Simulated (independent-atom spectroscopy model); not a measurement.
X-ray reflectivity of Fe / SrTiO₃

Model calculation of the specular X-ray reflectivity by Parratt recursion with Névot-Croce roughness and Henke factors; no beam divergence or background; θ is the grazing angle of incidence, not 2θ. Photon energy 6930.3 eV; layers from the top.

```
 layer  density (g/cm³)  thickness (nm)  roughness of its top (nm)
    Fe             7.14            3.71                       0.26
SrTiO₃             5.12       substrate                       0.87
```

| θ (°) | log₁₀ R |
| --- | --- |
| 0.1 | -0.01 |
| 0.15 | -0.01 |
| 0.2 | -0.02 |
| 0.25 | -0.02 |
| 0.3 | -0.04 |
| 0.35 | -0.10 |
| 0.4 | -0.59 |
| 0.45 | -0.92 |
| 0.5 | -1.17 |
| 0.55 | -1.37 |
| 0.6 | -1.55 |
| 0.65 | -1.71 |
| 0.7 | -1.86 |
| 0.75 | -2.01 |
| 0.8 | -2.15 |
| 0.85 | -2.29 |
| 0.9 | -2.43 |
| 0.95 | -2.56 |
| 1 | -2.69 |
| 1.05 | -2.81 |
| 1.1 | -2.93 |
| 1.15 | -3.04 |
| 1.2 | -3.14 |
| 1.25 | -3.24 |
| 1.3 | -3.32 |
| 1.35 | -3.40 |
| 1.4 | -3.47 |
| 1.45 | -3.54 |
| 1.5 | -3.59 |
| 1.55 | -3.65 |
| 1.6 | -3.70 |
| 1.65 | -3.75 |
| 1.7 | -3.80 |
| 1.75 | -3.85 |
| 1.8 | -3.90 |
| 1.85 | -3.95 |
| 1.9 | -4.00 |
| 1.95 | -4.06 |
| 2 | -4.11 |
| 2.05 | -4.16 |
| 2.1 | -4.22 |
| 2.15 | -4.27 |
| 2.2 | -4.32 |
| 2.25 | -4.38 |
| 2.3 | -4.43 |
| 2.35 | -4.48 |
| 2.4 | -4.53 |
| 2.45 | -4.58 |
| 2.5 | -4.63 |
| 2.55 | -4.67 |
| 2.6 | -4.72 |
| 2.65 | -4.77 |
| 2.7 | -4.81 |
| 2.75 | -4.85 |
| 2.8 | -4.90 |
| 2.85 | -4.94 |
| 2.9 | -4.98 |
| 2.95 | -5.02 |
| 3 | -5.07 |
| 3.05 | -5.11 |

The reflectivity stays below one half from 0.4° on. Away from its ends the grid shows no minima deeper than 0.02 in log₁₀ R, and log₁₀ R is -5.1 at 3.05°.
